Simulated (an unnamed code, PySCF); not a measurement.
Problem. Find candidates with orbital gap 4 to 5.8 eV (PBE0/def2-TZVP, PySCF); atomisation energy 190 to 270 kcal/mol (CCSD(T)/CBS(def2-TZVPP,def2-QZVPP) + [CCSDT(Q) - CCSD(T)]/def2-SVP, the unnamed code).

Solution. This is not unique; one that fits is 

```tsv
substance	orbital gap	atomisation energy	conditions
BI3 (SMILES IB(I)I)	4.86 eV	224.7 kcal/mol	gas phase, geometry B3LYP-D3(BJ)/def2-SVP; electronic, to ground-state atoms. No spin-orbit coupling
```

Stability and synthesis are not judged here.
